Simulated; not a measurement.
In PBEsol in a plane-wave PAW code, BeO in the hexagonal phase (P6_3mc; Pearson symbol hP12) relaxes to a = 2.688 Å, c = 13.147 Å. Be on 2a has 4 nearest neighbours from 1.64 Å (tetrahedral); Be on 2b has 4 nearest neighbours from 1.64 Å (tetrahedral); Be on 2b has 4 nearest neighbours from 1.64 Å (tetrahedral); O on 2a has 4 nearest neighbours from 1.64 Å (tetrahedral). Against the elements it lies at -2.78 eV/atom, with no fitted shifts.

The Kohn–Sham gap is 7.29 eV (indirect). The valence maximum lies at Γ and the conduction minimum at M (3 equivalent valleys). The screened hybrid HSE06 puts the gap at 9.28 eV. The electron mass is 0.45, 0.71, 0.98 mₑ (principal values). The hole mass is 0.37, 3.2, 3.2 mₑ (principal values).

The bulk modulus is 2170 kbar. The relaxed-ion elastic constants in GPa are C11 = 438, C12 = 134, C13 = 80.1, C33 = 493, C44 = 135. The elastic constants imply a Debye temperature near 1240 K. Perturbation theory gives ε∞ = 3.13 (xx = yy), 3.15 (zz). Letting the ions move raises it to ε0 = 6.96 (xx = yy), 7.22 (zz). Born charges are Be +1.79 to +1.81, O -1.80 e. Without the LO–TO term the highest mode at Γ lies at 1048 cm⁻¹.

A made-up cell: these elements were put on the sites of a structure type. Its sites differ from those of the usual phase in this space group: another stacking or structure type. Symmetry was held in the PBEsol relaxation; its stability against distortions is not shown here. The references are the lowest solids computed at this level, not always the standard phases (solids in place of the gases).

Potentials: the later of the program's two PAW sets.
